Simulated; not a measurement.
NbN (NiAs type) was relaxed and computed twice (plane waves, PAW), once with LDA and once with PBEsol.

|  | run 1 | run 2 |
|---|---|---|
| cell | a = 2.943 Å, b = 2.943 Å, c = 5.473 Å, α = 90.00°, β = 90.00°, γ = 120.00° | a = 2.9588 Å, b = 2.9588 Å, c = 5.5065 Å, α = 90.00°, β = 90.00°, γ = 120.00° |
| ΔH_f (eV/atom) | -1.49 | -1.31 |
| B₀ by P(V) fit (GPa) | 358 | 341 |
| K_Hill (GPa) | 359 | 341 |
| G_Hill (GPa) | 221 | 212 |
| Θ_D (K) | 768 | 755 |

Problem. Which run used which functional?

Solution. Run 1 is LDA, run 2 is PBEsol.

Not the usual ambient phase: NbN, NiAs type. All cells were relaxed under the symmetry of their starts (and spin orders); stability against distortions was not tested throughout. Rows with no word on spin ran without spin polarisation. Spin–orbit coupling is left out wherever it is not named.

Potentials: the later of the program's two PAW sets.

The program is a plane-wave DFT code.

Formation energies count from the lowest solids of the elements computed at the same level, not from gases.
